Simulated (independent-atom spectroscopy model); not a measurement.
Simulated for a thin specimen: atoms × partial cross section (first Born approximation, Dirac-Hartree-Slater continuum), single scattering, no white lines or giant resonances. Listed are K, p, d and f edges from 35 to 3200 eV; where a pair is split by more than 0.35 of the window only the lower edge is given, and overlap of windows is ignored. Conditions: 300 keV beam, collection semi-angle 10 mrad, window 100 eV.

Problem. Every element of the compound shows at least one peak. Which elements are present, and in what ratio?

```tsv
edge (eV)	relative intensity
66	100.0
196	5.5
359	1.1
853	6.6
1589	0.31
2024	0.054
```

In this model the signal per atom, relative to the largest, is 1.00 for the peak at 66, 0.275 for the peak at 196.

Solution. LuNi₅. Assignments: 66 Ni M2,3, 196 Lu N4,5, 359 Lu N3, 853 Ni L2,3, 1589 Lu M5, 2024 Lu M3. Intensity over signal per atom gives Ni 100.0/1.00 ≈ 100, Lu 5.5/0.275 ≈ 20, in the ratio 5 : 1.
